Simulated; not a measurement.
## Sb2Pt: gradients before and after relaxing the atoms

Start: an entry of the Crystallography Open Database (COD), atoms as given.

```
Sb Pt
1.0
     6.44230    0.00000    0.00000
     0.00000    6.44230    0.00000
     0.00000    0.00000    6.44230
Sb Pt
8 4
Direct
  0.37530 0.37530 0.37530
  0.12470 0.62470 0.87530
  0.87530 0.12470 0.62470
  0.62470 0.87530 0.12470
  0.62470 0.62470 0.62470
  0.87530 0.37530 0.12470
  0.12470 0.87530 0.37530
  0.37530 0.12470 0.87530
  0.00000 0.00000 0.00000
  0.50000 0.00000 0.50000
  0.50000 0.50000 0.00000
  0.00000 0.50000 0.50000
```

Atoms are numbered from 1 in the order listed; like atoms form one site, named after its first atom.

Method: Kohn–Sham DFT, PBE, plane waves and PAW, scalar-relativistic, 420 eV cutoff, Γ-centred 5×5×5 k-points, Fermi–Dirac smearing 0.05 eV.

The largest force at the start is 0.15 eV/Å. Relaxing the ions at fixed cell moves them by 0.009 Å at most (atom 5, Sb) and 0.007 Å rms. End positions:

```
CELL_PARAMETERS angstrom
6.44230 0.00000 0.00000
0.00000 6.44230 0.00000
0.00000 0.00000 6.44230
ATOMIC_POSITIONS crystal
Sb 0.37450 0.37450 0.37450
Sb 0.12550 0.62550 0.87450
Sb 0.87450 0.12550 0.62550
Sb 0.62550 0.87450 0.12550
Sb 0.62550 0.62550 0.62550
Sb 0.87450 0.37450 0.12550
Sb 0.12550 0.87450 0.37450
Sb 0.37450 0.12550 0.87450
Pt 0.00000 0.00000 0.00000
Pt 0.50000 0.00000 0.50000
Pt 0.50000 0.50000 0.00000
Pt 0.00000 0.50000 0.50000
```

```tsv
site	atom	moved (Å)	first shell before	first shell after	V_zz before (10²¹ V/m²)	η before
Sb	1	0.009	3 Pt at 2.67 Å, 1 Sb at 2.78 Å	3 Pt at 2.67 Å, 1 Sb at 2.80 Å	6.19	0.00
Pt	9	0.000	6 Sb at 2.67 Å	6 Sb at 2.67 Å	-6.98	0.00
```

(1) How do the gradients change?

Results:

(1) 

```tsv
site	atom	V_zz after	η after	change of V_zz
Sb	1	6.55	0.00	+0.36
Pt	9	-6.98	0.00	0.00
```

The largest change of V_zz is on Sb, from 6.19 to 6.55. In per cent, |V_zz| changes by +6 on Sb, 0 on Pt (all sites that start above 2).

At this cell the PBE pressure is 6 GPa, so with PBE the cell would grow if it were relaxed. With no gap above 0.1 eV, as in a metal, the gradients can converge slowly in k. Spin–orbit coupling is left out, which by the program's warning shifts gradients at and beside heavy atoms such as Pt by some per cent, and by up to a factor of two. With these PAW files V_zz is typically within 2 to 3 % of all-electron values, but misses above 10 % occur on Sb.

Of two timed runs behind this (inputs of 12 atoms), the shorter took 38 s of wall time and the longer 71 s, on one thread of Arm Neoverse V1. Launch command: `dft run input.yaml --threads 1 --pin off --max-ram 3072MiB --backend cpu --events-out ev --progress --plain --runs-dir out`. The hosts were shared, and the program was a development build.
